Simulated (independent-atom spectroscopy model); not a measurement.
Computed as the mass-weighted sum of elemental attenuation coefficients from the Elam tables. Densities come from database cells, mostly DFT-relaxed, and some compounds are hypothetical. Photon energy 661.7 keV.

Question: Which material comes closest to a target of 17 for narrow-beam half-value layer (mm)?
A. Gd₄InIr (9.395 g/cm³)
B. AlCr₂C (5.452 g/cm³)
C. KBi₃F₁₀ (6.687 g/cm³)
D. Ce₂Zn₂Sn₂H₃ (7.163 g/cm³)

Answer: B. The values are Gd₄InIr 8.42; KBi₃F₁₀ 10.1; Ce₂Zn₂Sn₂H₃ 12.5; AlCr₂C 17.3.
